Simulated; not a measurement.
AlN (wurtzite, P6_3mc) under volume change, plane-wave PAW PBE, shape and atoms relaxed at each volume.

```tsv
V (Å³/atom)	E − E(relaxed) (meV/atom)	P (GPa)	gap on the k-mesh (eV)
9.687	60.4	21.77	4.82
10.007	25.5	13.43	4.55
10.326	6.1	6.22	4.29
10.646	0.0	0.00	4.03
10.965	5.5	-5.38	3.79
11.284	21.0	-10.03	3.55
11.604	45.0	-14.03	3.33
```

Q: What does a third-order Birch–Murnaghan fit give for V₀, B₀ and B′?

A: V₀ = 10.65 Å³/atom, B₀ = 192 GPa, B′ = 3.9.

Q: How does the gap respond to pressure near equilibrium?

A: dE_g/d ln V ≈ -8.3 eV, so dE_g/dP = −(dE_g/d ln V)/B₀ ≈ 43 meV/GPa (for the gap sampled on this mesh).

Symmetry was held in the PBE relaxation; phonons on a q-mesh show no instability.

Potentials: the later of the program's two PAW sets.
